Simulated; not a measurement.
LaAs:
```cif
data_AsLa
_chemical_formula_sum 'As1 La1'
_space_group_name_H-M_alt 'P 1'
_space_group_IT_number 1
_cell_length_a 4.38011
_cell_length_b 4.38011
_cell_length_c 4.38011
_cell_angle_alpha 60.000
_cell_angle_beta 60.000
_cell_angle_gamma 60.000
loop_
_space_group_symop_operation_xyz
  'x, y, z'
loop_
_atom_site_label
_atom_site_type_symbol
_atom_site_fract_x
_atom_site_fract_y
_atom_site_fract_z
_atom_site_occupancy
As1 As 0.00000 0.00000 0.00000 1
La1 La 0.50000 0.50000 0.50000 1
```

Relaxed with PBE.

Question: Which orbitals make up the states near the Fermi level in PBE in a plane-wave PAW code?

Answer: Within 0.5 eV of the Fermi level: As 4p 57 %, La 5d 29 %, La 4f 11 %. Projections are on Löwdin-orthogonalised atomic valence shells; empty p or d shells of many metals are not among them.

Question: Tabulate the density of states.

Answer: States/eV per cell of 2 atoms, in 0.25 eV bins, energy from the Fermi level.

| E (eV) | total | La 4f | As 4p | La 5d |
|---|---|---|---|---|
| -7.85 | 0.00 | 0.00 | 0.00 | 0.00 |
| -7.60 | 0.00 | 0.00 | 0.00 | 0.00 |
| -7.35 | 0.00 | 0.00 | 0.00 | 0.00 |
| -7.10 | 0.00 | 0.00 | 0.00 | 0.00 |
| -6.85 | 0.00 | 0.00 | 0.00 | 0.00 |
| -6.60 | 0.00 | 0.00 | 0.00 | 0.00 |
| -6.35 | 0.00 | 0.00 | 0.00 | 0.00 |
| -6.10 | 0.00 | 0.00 | 0.00 | 0.00 |
| -5.85 | 0.00 | 0.00 | 0.00 | 0.00 |
| -5.60 | 0.00 | 0.00 | 0.00 | 0.00 |
| -5.35 | 0.00 | 0.00 | 0.00 | 0.00 |
| -5.10 | 0.00 | 0.00 | 0.00 | 0.00 |
| -4.85 | 0.00 | 0.00 | 0.00 | 0.00 |
| -4.60 | 0.00 | 0.00 | 0.00 | 0.00 |
| -4.35 | 0.00 | 0.00 | 0.00 | 0.00 |
| -4.10 | 0.00 | 0.00 | 0.00 | 0.00 |
| -3.85 | 0.00 | 0.00 | 0.00 | 0.00 |
| -3.60 | 0.00 | 0.00 | 0.00 | 0.00 |
| -3.35 | 0.00 | 0.00 | 0.00 | 0.00 |
| -3.10 | 0.12 | 0.00 | 0.06 | 0.03 |
| -2.85 | 0.55 | 0.00 | 0.29 | 0.15 |
| -2.60 | 1.24 | 0.01 | 0.67 | 0.32 |
| -2.35 | 1.73 | 0.02 | 0.98 | 0.42 |
| -2.10 | 1.73 | 0.03 | 1.03 | 0.39 |
| -1.85 | 1.15 | 0.02 | 0.71 | 0.25 |
| -1.60 | 2.74 | 0.03 | 1.64 | 0.95 |
| -1.35 | 5.07 | 0.08 | 3.21 | 1.57 |
| -1.10 | 4.53 | 0.11 | 2.87 | 1.34 |
| -0.85 | 2.39 | 0.12 | 1.47 | 0.72 |
| -0.60 | 1.70 | 0.14 | 1.09 | 0.42 |
| -0.35 | 0.88 | 0.11 | 0.60 | 0.15 |
| -0.10 | 0.18 | 0.03 | 0.12 | 0.02 |
| 0.15 | 0.10 | 0.01 | 0.02 | 0.08 |
| 0.40 | 0.25 | 0.02 | 0.05 | 0.18 |
| 0.65 | 0.42 | 0.05 | 0.07 | 0.29 |
| 0.90 | 0.62 | 0.10 | 0.08 | 0.41 |
| 1.15 | 0.86 | 0.18 | 0.09 | 0.55 |
| 1.40 | 1.24 | 0.36 | 0.10 | 0.73 |
| 1.65 | 1.76 | 0.71 | 0.11 | 0.86 |
| 1.90 | 2.42 | 1.26 | 0.08 | 0.95 |
| 2.15 | 3.53 | 2.43 | 0.04 | 0.92 |
| 2.40 | 14.55 | 13.30 | 0.02 | 0.98 |

Space group Fm-3m (rock salt). The workflow started from an entry of the Crystallography Open Database (COD). Whether it is the stable phase at ambient conditions was not checked. The cell was relaxed with PBE under the symmetry of its start; its stability against distortions is not shown here. A small band overlap can be real or an error of a semilocal functional. Spin–orbit coupling is left out wherever it is not named.

Potentials: the later of the program's two PAW sets.
